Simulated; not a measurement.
# Si4B and its competing phases

The calculation used DFT PBE, scalar-relativistic, plane waves, PAW. All cells share a 420 eV cutoff and Γ-centred k meshes spaced about 0.3 Å⁻¹ or finer (0.25 for metals, 2π included). No spin polarisation.

Energies over the elements count from the elements' standard structures at the same level, with no fitted energy shifts.

These are static total energies at zero pressure.

The competitors are the elements and 2 reference phases of this chemical system (from databases or known types: SiB3, SiB6), relaxed at the same level; other known phases may be missing.

The candidate was reached from: a cell proposed by chemical analogy.

```xyz
10
Lattice="-4.0807 4.0807 2.5572 4.0807 -4.0807 2.5572 4.0807 4.0807 -2.5572" Properties=species:S:1:pos:R:3 pbc="T T T"
Si    1.5083    3.3471    0.1340
Si    2.5724    4.8143   -1.4126
Si    2.5724    0.7336    2.6911
Si    3.3471    2.5724    1.4126
Si   -0.7336    2.5724    2.4232
Si    1.5083   -0.7336    1.1446
Si    0.7336    1.5083    3.9697
Si    4.8143    1.5083   -0.1340
B     0.0000    4.0807    1.2786
B     0.0000    0.0000    0.0000
```

Question: Is it stable, and against what?

Answer: Not stable. Its formation energy is 0.139 eV/atom. The lowest competing mixture at this composition is this:

```json
{"phase": "Si", "space group": "-", "source": "element", "share of atoms": "0.7333", "ΔE_f (eV/atom)": "-0.0007"}
{"phase": "SiB3", "space group": "Imma (No. 74)", "source": "Materials Project", "share of atoms": "0.2667", "ΔE_f (eV/atom)": "-0.040"}
```

The lowest database cell of Si (-0.0007) lies slightly below the reference, hence the non-zero entry.

The mixture lies at -0.011 eV/atom, and the candidate lies 150 meV/atom above it. The candidate matches no cell in the subsets of the Crystallography Open Database and the Materials Project at hand. It is metastable at best. Phonons aren't part of this comparison. It holds Si–Si bonds in all directions (shortest 2.37 Å).
